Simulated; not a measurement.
The start is a relaxed TiCo cell with one Ti and one Co atom exchanged in a cell of 4 atoms. The cell and all atomic positions are relaxed at zero pressure with PBE (plane waves to 420 eV, PAW, scalar-relativistic). The first steps use a coarse 6×11×11 k-mesh.

Initial structure:
```yaml
crystal:
  lattice:
    - [5.97153, 0.00000, 0.00000]
    - [0.00000, 2.98577, 0.00000]
    - [0.00000, 0.00000, 2.98577]
  atoms:
    - { symbol: Ti, position: [0.00000, 0.00000, 0.00000] }
    - { symbol: Co, position: [0.50000, 0.00000, 0.00000] }
    - { symbol: Ti, position: [0.25000, 0.50000, 0.50000] }
    - { symbol: Co, position: [0.75000, 0.50000, 0.50000] }
```
Spin-polarised start, with parallel moments on Co.

Question: What pressure does the first self-consistent step give?

Answer: +3.9 GPa (positive: the cell is compressed).

Question: How much energy is released per atom?

Answer: 0.11 eV/atom.

Question: How does the volume per atom move from start to end?

Answer: +2.5 %, from 13.31 to 13.65 Å³/atom.

Question: Is the parent structure recovered?

Answer: It does not go back: it is caught in P4/nmm (No. 129), AFLOW prototype AB_tP4_129_c_c (B11, as in TiCu), 0.24 eV/atom above the parent.

Question: How do the shortest distances between atoms change?

Answer: The closest pairs of elements (up to four, under 3.6 Å), start → end: Co–Ti 2.59 → 2.51 Å; Ti–Ti 2.59 → 2.83 Å; Co–Co 2.59 → 2.61 Å.

Question: Is the relaxed structure metallic? Give its gap.

Answer: Zero (metallic).

Question: What does it relax into? Give the structure.

Answer: 
```cif
data_Co2Ti2
_chemical_formula_sum 'Ti2 Co2'
_space_group_name_H-M_alt 'P4/nmm :1'
_space_group_IT_number 129
_space_group_name_Hall 'P 4ab 2ab -1ab'
_cell_length_a 3.03338
_cell_length_b 3.03338
_cell_length_c 5.93225
_cell_angle_alpha 90.000
_cell_angle_beta 90.000
_cell_angle_gamma 90.000
loop_
_space_group_symop_operation_xyz
  'x, y, z'
  '-y+1/2, x+1/2, z'
  '-x, -y, z'
  'y+1/2, -x+1/2, z'
  'x+1/2, -y+1/2, -z'
  '-y, -x, -z'
  '-x+1/2, y+1/2, -z'
  'y, x, -z'
  '-x+1/2, -y+1/2, -z'
  'y, -x, -z'
  'x+1/2, y+1/2, -z'
  '-y, x, -z'
  '-x, y, z'
  'y+1/2, x+1/2, z'
  'x, -y, z'
  '-y+1/2, -x+1/2, z'
loop_
_atom_site_label
_atom_site_type_symbol
_atom_site_symmetry_multiplicity
_atom_site_Wyckoff_symbol
_atom_site_fract_x
_atom_site_fract_y
_atom_site_fract_z
_atom_site_occupancy
Ti1 Ti 2 c 0.00000 0.50000 0.15510 1
Co1 Co 2 c 0.50000 0.00000 0.37503 1
```

Final values are on a 15×15×8 k-mesh of the relaxed cell. Spin state reached: ferromagnetic (net 0.59 μB/atom), from parallel starting moments; other spin orders were not run from this start.

The run could not lose the symmetry of its start.

The runs began from a structure in Materials Project; this end point is another cell, not compared with measured phases.
